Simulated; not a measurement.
Cu:
```
Cu
1.0
    2.38744     0.00000     0.00000
   -1.19372     2.06759     0.00000
    0.00000     0.00000    26.00000
Cu
1
Direct
  0.00000   0.00000   0.50000
```
The layer is periodic in x and y and isolated along z.

In-plane strain on the r²SCAN+D4-relaxed layer, atoms relaxed; plane-wave PAW r²SCAN+D4. Strained cells keep their symmetry and size, so buckling under compression is not allowed; words on stability below refer to the unstrained layer.

```
strain x / y (%)  ΔE (meV/atom)  tension xx (N/m)  tension yy (N/m)  work function (eV)
----------------  -------------  ----------------  ----------------  ------------------
-4 / -4                    68.8             -6.27             -6.27                4.81
-2 / -2                       ?                 ?                 ?                   ?
-1 / 0                        ?                 ?                 ?                   ?
0 / 0                       0.0              0.00              0.00                4.90
1 / 0                       1.2              0.80              0.35                4.91
2 / 2                      13.6              2.09              2.09                4.93
4 / 4                      50.7              3.66              3.66                4.96
```

### Question
Fill in the missing entries.

### Answer

- -2 / -2, ΔE (meV/atom): 15.9
- -2 / -2, tension xx (N/m): -2.74
- -2 / -2, tension yy (N/m): -2.74
- -2 / -2, work function (eV): 4.86
- -1 / 0, ΔE (meV/atom): 1.3
- -1 / 0, tension xx (N/m): -0.89
- -1 / 0, tension yy (N/m): -0.36
- -1 / 0, work function (eV): 4.89

Space group P6/mmm (flat triangular-type). The layer was typed in or built on a layer type; whether it exists free-standing was not checked. It is flat by the symmetry kept. The cell was relaxed with r²SCAN+D4 under the symmetry of its start; whether a distortion lowers the energy is not shown. The run is not spin-polarised. The pairwise dispersion correction was not fitted to metals.

Potentials: the later of the program's two PAW sets.
